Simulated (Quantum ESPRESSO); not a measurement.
**Kohn-Sham bands of AlN (wurtzite)**

```
CELL_PARAMETERS angstrom
      3.12859     0.00000     0.00000
     -1.56429     2.70944     0.00000
      0.00000     0.00000     5.01696
ATOMIC_POSITIONS crystal
  Al 0.66667 0.33333 0.49929
  Al 0.33333 0.66667 0.99929
  N  0.66667 0.33333 0.88071
  N  0.33333 0.66667 0.38071
```

Structure: Materials Project mp-661, symmetrised, not relaxed again. COD (Crystallography Open Database) has an entry of this formula and space group (matched by these alone). Level: PBEsol, no spin polarisation, no spin-orbit coupling; pw.x of Quantum ESPRESSO at 68 Ry with PseudoDojo potentials, 6×6×6 k-points, Wannier90. Density: 12×12×6 mesh, cold smearing 0.01 Ry.

The lattice is scaled uniformly by ε, fractional positions fixed (axis ratios and free coordinates are held, so this isn't the response to pressure); Kohn-Sham values from pw.x, the row at 1.5 % withheld:

```
ε (%)  gap (eV)  width of the top valence group (eV)  direct gap at K (eV)
-----  --------  -----------------------------------  --------------------
-3.0      4.783                                6.405                 7.445
-1.5      4.368                                6.186                 7.357
0.0       3.971                                5.978                 7.267
1.5           ?                                    ?                     ?
3.0       3.227                                5.592                 7.079
```

### Question
Fit y = y₀ + bε + cε² to the rows at -3.0, 0 and 3.0 %, check it on the fourth row, and predict the withheld one.

### Answer
- gap (eV): b = (3.227 − 4.783)/6 = -0.2593, c = (3.227 + 4.783 − 2×3.971)/18 = 0.00378. Check at -1.5 %: 4.368 for 4.368. Prediction 3.591; the run gives 3.591.
- width of the top valence group (eV): b = (5.592 − 6.405)/6 = -0.1355, c = (5.592 + 6.405 − 2×5.978)/18 = 0.00228. Check at -1.5 %: 6.186 for 6.186. Prediction 5.780; the run gives 5.780.
- direct gap at K (eV): b = (7.079 − 7.445)/6 = -0.0610, c = (7.079 + 7.445 − 2×7.267)/18 = -0.00056. Check at -1.5 %: 7.357 for 7.357. Prediction 7.174; the run gives 7.174.
